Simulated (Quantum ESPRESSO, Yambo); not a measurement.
## PbS: DFT and GW levels

```xyz
4
Lattice="2.0534 -5.8084 0.0000 2.0534 5.8084 0.0000 0.0000 0.0000 4.2679" Properties=species:S:1:pos:R:3 pbc="T T T"
S      2.0534    -1.6273     3.2010
S      2.0534     1.6273     1.0670
Pb     2.0534    -4.3348     3.2010
Pb     2.0534     4.3348     1.0670
```

Cell and atoms were relaxed with PBE+D3(BJ) from Materials Project entry mp-1018115, within its symmetry.

Starting point: PBE (stringent potentials; Quantum ESPRESSO, PseudoDojo norm-conserving, 88 Ry, scalar-relativistic). G0W0 in Yambo: 4×4×2 Γ-centred k mesh, bands 9 to 302 and a 12 Ry block in the screening, 302 bands in G with the Bruneval-Gonze terminator, plasmon pole fitted at 27.2 eV.

```yaml
PBE gap along the band path: 1.05 eV
PBE gap between the mesh's edge points ((0, 0, -0.5) → (-0.5, -0.5, 0)): 1.27 eV
G0W0 gap between the same points: 1.77 eV
PBE smallest direct gap on the mesh (at (0, 0, -0.5)): 1.81 eV
G0W0 direct gap at that point: 2.30 eV
estimate of the fundamental G0W0 gap (path gap plus the correction; the mesh misses a band edge): 1.54 eV
```

```
k point          band  E PBE (eV)  E QP (eV)  shift (eV)     Z
---------------  ----  ----------  ---------  ----------  ----
Γ                  VB       -0.59      -1.31       -0.71  0.78
Γ                  CB        4.59       4.60        0.01  0.79
(0, 0, -0.5)       VB        0.00      -0.56       -0.56  0.79
(0, 0, -0.5)       CB        1.81       1.74       -0.07  0.81
(0, -0.5, -0.5)    VB       -1.40      -2.12       -0.72  0.78
(0, -0.5, -0.5)    CB        3.38       3.35       -0.02  0.80
(-0.5, -0.5, 0)    VB       -0.58      -1.23       -0.66  0.78
(-0.5, -0.5, 0)    CB        1.27       1.20       -0.07  0.81
```

Energies count from the PBE valence-band maximum.

Nearest settings tried, and what they do to the gap: 165 bands in G: -1 meV; 165 bands in W, 165 bands in G: -19 meV; 7 Ry block (225 vectors against 485): -95 meV. Not varied: mesh. So the settings aren't converged at that level.

Spin-orbit coupling is left out; with 6p states at a band edge it can lower the gap by many tenths of an eV, most of a small gap.

This is not the ordinary phase of the substance; no match was found in the copy of COD used, and its stability was not checked.
